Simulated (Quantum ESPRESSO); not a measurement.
## How field gradients follow strain in LuBrO (P4/nmm)

```yaml
crystal:
  lattice:
    - [3.72589, 0.00000, 0.00000]
    - [0.00000, 3.72589, 0.00000]
    - [0.00000, 0.00000, 8.74631]
  atoms:
    - { symbol: Lu, position: [0.00000, 0.50000, 0.37604] }
    - { symbol: Lu, position: [0.50000, 0.00000, 0.62396] }
    - { symbol: Br, position: [0.50000, 0.00000, 0.18643] }
    - { symbol: Br, position: [0.00000, 0.50000, 0.81357] }
    - { symbol: O, position: [0.00000, 0.00000, 0.50000] }
    - { symbol: O, position: [0.50000, 0.50000, 0.50000] }
```
The geometry is a computed Materials Project entry, not a measured one. It is LuBrO in P4/nmm; whether this form has been observed was not checked. Stability against distortions was not tested. Forces on the atoms reach 2.02 eV/Å at this level. The layers lie 3.3 Å apart; this gap hangs on dispersion, and neither it nor the stacking was checked against the measured crystal. The run has no spin polarisation.

Isotropic strain: all lattice vectors are scaled together, so the volume changes by about three times as much; fractional positions kept.

Method: field gradients by PBE PAW (JTH datasets; density from pw.x of a modified build of Quantum ESPRESSO, gradients reconstructed from it by a script), 22.5 Ha, k-mesh 6×6×3 through Γ. Values are those of the named site's first atom. Cores are frozen. Against all-electron runs on small test molecules, this scheme's |Vzz| missed by −5 % on Br, −2 to +6 % on O. Lu had no test against all-electron runs. Spin–orbit coupling is left out, a limit on Lu.

Unchanged cell: Vzz Lu (a.u.) = 2.204, Vzz Br (a.u.) = -0.824, Vzz O (a.u.) = 0.096.

How do these values move along the path (lattice scale factor: 0.98, 1.02)?


```tsv
lattice scale factor	Vzz Lu (a.u.)	Vzz Br (a.u.)	Vzz O (a.u.)
0.98	2.335	-0.810	0.104
1	2.204	-0.824	0.096
1.02	2.082	-0.831	0.089
```
